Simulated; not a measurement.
### Question
Ni$_{3}$Sn$_{4}$ in space group C2/m (No. 12; Ni on 2a, Ni on 4i, Sn on 4i, Sn on 4i) is relaxed with DFT-r²SCAN with PAW potentials. What lattice parameters of the conventional cell result?

### Answer
a = 12.179 Å, b = 4.059 Å, c = 5.203 Å, β = 105.1°.

### Question
Give the free coordinates with the occupied sites.

### Answer
In one choice of origin and axes:

```json
[
 {"atom": "Ni", "site": "2a", "symmetry": "2/m", "x": "0.0000", "y": "0.0000", "z": "0.0000"},
 {"atom": "Ni", "site": "4i", "symmetry": "m", "x": "0.2155", "y": "0.0000", "z": "0.3361"},
 {"atom": "Sn", "site": "4i", "symmetry": "m", "x": "0.0726", "y": "0.5000", "z": "0.3140"},
 {"atom": "Sn", "site": "4i", "symmetry": "m", "x": "0.1722", "y": "0.0000", "z": "0.8125"}
]
```

The first step of the workflow began from a Materials Project structure, measured or hypothetical; the Crystallography Open Database files this formula in space group No. 12, but the cells were not matched. Whether it is the stable phase at ambient conditions was not checked. Symmetry was held in the r²SCAN relaxation; its stability against distortions is not shown here. No spin polarisation was allowed. Axis ratios of metals converge slowly with the k-mesh, so a and c are less sure than the volume. Scalar-relativistic: spin–orbit coupling is off unless named, which matters more the heavier the elements.

Potentials: the later of the program's two PAW sets.
